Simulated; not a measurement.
Input file for the program:

Input:
```yaml
crystal:
  lattice:
    - [0.0, 2.3309287502, 2.3309287502]
    - [2.3309287502, 0.0, 2.3309287502]
    - [2.3309287502, 2.3309287502, 0.0]
  atoms:
    - { symbol: Ce, position: [0.0, 0.0, 0.0] }
kpoints:
  mp_grid: { grid: [15, 15, 15] }
hamiltonian:
  xc: r2scan
  pseudopotentials: { kind: paw }
scf:
  occupations: { method: gaussian, width: 0.1 }
checkpoint: { read: metal.run }
output: { bader: true, populations: true }
```

Output (shortened):

```
Ce: projections on atomic orbitals take those of the free atom [Kr 4d10] 4f1 5s2 5p6 5d1 6s2, of charge +0.00 (hamiltonian.pseudopotentials.projection_atoms) …
Pseudopotential: Ce, paw, valence charge 12
Functional definition: r2SCAN
Crystal: 1 atoms, lattice volume = 25.329 Å³
Basis set: ecut = 500 eV, 645 PW (Γ), exchange–correlation on 100×100×100 points (64 copies of the dense FFT grid, shifted against one another)
Bands: 10, of which v1, the nominal top of the filled ones, is band 6 counted from 1 (5 counted from 0)
Symmetry: 48 space group operations
Space group: Fm-3m (ITA 225), of the structure as read, at distance tolerance 2.9e-5 Å
k-points: 120 of 3375
Stability of the state it starts from, as read at its close in the unpolarized treatment …
iter 1 solved again at ethr=3.83e-8 eV; its pass at ethr=3.10e-3 eV (dr2=4.60e-6 eV) is discarded
SCF iter   1: F=—  HF=-6589.705649 eV  |F-HF|=—  |Δ(HF+E_count)|=         —  Δρ=7.68e-7  dr2=3.21e-11  dr2_τ=2.61e-11  ethr=3.83e-8  ⟨swp⟩=4.1  Hψ=11109  notcnv=0
preconditioner: auto → none
SCF iter   2: F=-6589.705649 eV  HF=-6589.705649 eV  |F-HF|=3.82e-11  |Δ(HF+E_count)|=   5.67e-9  Δρ=5.71e-7  dr2=3.18e-11  dr2_τ=1.28e-11  ethr=1.00e-12  ⟨swp⟩=5.0  Hψ=4149  notcnv=0
SCF 1, on 10 bands, converged in 2 iterations: F = -6589.705649 eV; the run's SCF on all bands comes behind
The result of the SCF on 10 bands, without forces or a stress, told ahead of the SCF on all bands, whose result is the run's:
SCF converged after 2 iterations
Stability not checked: this state was not tested for a lower state beside it, because too few of the mixer's solves of this state at the end of the SCF gave a …
Free energy (F): -6589.705649 eV
Harris-Foulkes:  -6589.705649 eV  (|F-HF|=3.82e-11)
Internal energy: -6589.698309 eV  (E = F + TS)
E sigma→0 (E₀):  -6589.701979 eV
Entropy (-TS):   -0.007340 eV (-7.340 meV/atom)
Fermi energy:    17.385770 eV
--- Per-component energies (eV) ---
  E_band       = 23.795927
  E_kinetic    = 377.118082
  E_local      = -280.944528  (includes V_loc(G=0)·N_el)
  E_nonlocal   = -46.427215
  E_hartree    = 96.748855
  E_xc         = -221.253377
  E_vxc        = -281.259975  (∫ρ·V_xc dr)
  E_paw        = -5495.371439  (= ΣΔE_a)
  E_vpaw       = 46.596243  (= ΣTr[D̂ρ^β])
  E_aug_tail   = 0.000000  (compensation charges beyond the density's cutoff)
  E_vtau       = 15.215548  (kinetic-family band-sum trace: ∫τ·v_τ [+ j·A + Jᵃ·Aᵃ] dr)
  E_ewald      = -1019.651065
  E_core_change = 0.082377  (= ΣΔE_core)
  E_smearing   = -0.007340  (= −TS)
  E_closure    =  0.000000  (closes the sum)
  Σ components = -6589.705649   (vs F -6589.705649, Δ=0.00e0)
  [band-id]    e_kinetic+e_local+e_nonlocal+2·e_hartree+e_vxc+e_vpaw+e_augmentation_tail+e_vtau = 23.795866   (vs E_band 23.795927, Δ=-6.09e-5)
--- Band table (eV; the first three rows and the last of 120) ---
  k-point 0: bands = ["-18.8339", "0.6636", "0.6636", "0.6636", "14.5767", "16.9948", "17.7921", "17.7921", "17.7921", "18.7834"]
  k-point 1: bands = ["-18.8074", "0.4899", "0.6450", "0.6450", "14.7987", "16.9276", "17.7703", "17.7997", "17.7997", "18.6081"]
  k-point 2: bands = ["-18.7317", "0.0213", "0.5928", "0.5928", "15.3347", "16.8186", "17.7071", "17.8230", "17.8230", "18.4100"]
  k-point 119: bands = ["-17.9478", "-1.6239", "-1.4833", "-0.5910", "15.8500", "17.2610", "17.5534", "17.7652", "18.1951", "18.2344"]
Crystal: 1 atoms, lattice volume = 25.329 Å³
Bands: 16, of which v1, the nominal top of the filled ones, is band 6 counted from 1 (5 counted from 0)
iter 1 solved again at ethr=1.91e-8 eV; its pass at ethr=3.10e-3 eV (dr2=2.29e-6 eV) is discarded
SCF iter   1: F=—  HF=-6589.705649 eV  |F-HF|=—  |Δ(HF+E_count)|=         —  Δρ=1.54e-7  dr2=5.62e-12  dr2_τ=1.09e-12  ethr=1.91e-8  ⟨swp⟩=4.1  Hψ=15903  notcnv=0
preconditioner: auto → none
SCF iter   2: F=-6589.705649 eV  HF=-6589.705649 eV  |F-HF|=1.32e-10  |Δ(HF+E_count)|=  6.16e-10  Δρ=9.17e-7  dr2=1.35e-10  dr2_τ=1.01e-11  ethr=1.00e-12  ⟨swp⟩=6.3  Hψ=6710  notcnv=0
SCF 2 converged in 2 iterations: F = -6589.705649 eV  dr2 = 1.35e-10
SCF converged after 4 iterations (2 of them on 10 bands)
Stability not checked: this state was not tested for a lower state beside it, because too few of the mixer's solves of this state at the end of the SCF gave a …
Free energy (F): -6589.705649 eV
Harris-Foulkes:  -6589.705649 eV  (|F-HF|=1.32e-10)
Internal energy: -6589.698309 eV  (E = F + TS)
E sigma→0 (E₀):  -6589.701979 eV
Entropy (-TS):   -0.007340 eV (-7.340 meV/atom)
Fermi energy:    17.385774 eV
--- Per-component energies (eV) ---
  E_band       = 23.795955
  E_kinetic    = 377.118085
  E_local      = -280.944347  (includes V_loc(G=0)·N_el)
  E_nonlocal   = -46.427357
  E_hartree    = 96.748776
  E_xc         = -221.253392
  E_vxc        = -281.259997  (∫ρ·V_xc dr)
  E_paw        = -5495.371386  (= ΣΔE_a)
  E_vpaw       = 46.596301  (= ΣTr[D̂ρ^β])
  E_aug_tail   = 0.000000  (compensation charges beyond the density's cutoff)
  E_vtau       = 15.215549  (kinetic-family band-sum trace: ∫τ·v_τ [+ j·A + Jᵃ·Aᵃ] dr)
  E_ewald      = -1019.651065
  E_core_change = 0.082377  (= ΣΔE_core)
  E_smearing   = -0.007340  (= −TS)
  E_closure    = 0.000000  (closes the sum)
  Σ components = -6589.705649   (vs F -6589.705649, Δ=0.00e0)
  [band-id]    e_kinetic+e_local+e_nonlocal+2·e_hartree+e_vxc+e_vpaw+e_augmentation_tail+e_vtau = 23.795786   (vs E_band 23.795955, Δ=-1.69e-4)
--- Band table (eV; the first three rows and the last of 120) ---
  k-point 0: bands = ["-18.8339", "0.6636", "0.6636", "0.6636", "14.5767", "16.9948", "17.7921", "17.7921", "17.7921", "18.7834", "18.7834", "18.7834", "19.1151", "19.1151", "19.1151", "22.7999"]
  k-point 1: bands = ["-18.8074", "0.4899", "0.6450", "0.6450", "14.7987", "16.9276", "17.7703", "17.7997", "17.7997", "18.6081", "18.6081", "18.7845", "19.1249", "19.3712", "19.3712", "22.7076"]
  k-point 2: bands = ["-18.7317", "0.0213", "0.5928", "0.5928", "15.3347", "16.8186", "17.7071", "17.8230", "17.8230", "18.4101", "18.4101", "18.7876", "19.1824", "19.7444", "19.7444", "22.5499"]
  k-point 119: bands = ["-17.9478", "-1.6239", "-1.4833", "-0.5910", "15.8500", "17.2610", "17.5534", "17.7652", "18.1951", "18.2344", "18.3034", "18.5249", "19.0160", "19.5592", "22.0675", "26.5137"]
--- Löwdin populations: 1 site ---
  site symbol       q [e]
     0     Ce     11.9764
  spilling = 0.001964 (of n_electrons = 12.000000)
--- Bader charges: 1 site ---
  site symbol  charge [e]  shift [e]
     0     Ce      0.0000     0.0000
  shift: an alarm, by how much a part of what the PAW files miss would move the charge. Where it is large, compare
  with a run on PAW files of another source; a small one proves nothing
  estimated error of the sums over rays = 8.2e-7 e
```

Cost: very roughly 16 core-seconds on shared cores.

The cell was relaxed with r²SCAN under the symmetry of its start. The run is not spin-polarised, so it leaves out the local 4f moments of γ-Ce, and a magnetic state may lie lower. The volume lies over 15 % below that of the usual fcc cell: without moments the 4f electron joins in the bonding, as in the collapsed α phase, and an error of the functional may add to this. The 4f shell is in the valence. No Hubbard U is applied. Spin–orbit coupling is left out wherever it is not named.

Potentials: the later of the program's two PAW sets.

The program is a plane-wave DFT code.
